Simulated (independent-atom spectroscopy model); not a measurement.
Ion backscattering of Cs₃ScI₆

Material: Cs₃ScI₆, density 3.692 g/cm³ (from a DFT-relaxed cell). Simulated ion backscattering from a thin film (Rutherford cross sections with L'Ecuyer screening, mean atomic weights, no energy loss or resonances); ideal resolution, and atoms about as light as the ion give no peak.

Conditions: 2 MeV ⁴He ions, scattering angle 170°.

```tsv
energy (keV)	assignment	relative intensity	kinematic factor	cross section (b/sr)
1403	Sc	2.6	0.7016	0.569
1765	I	100.0	0.8823	3.65
1775	Cs	53.8	0.8873	3.93
```

Question: How do the shares of the listed intensity compare with the atomic fractions?

Answer: I: 63.9 % of the intensity, 60.0 % of the atoms; Cs: 34.4 % of the intensity, 30.0 % of the atoms; Sc: 1.7 % of the intensity, 10.0 % of the atoms. The Rutherford cross section grows roughly as Z².
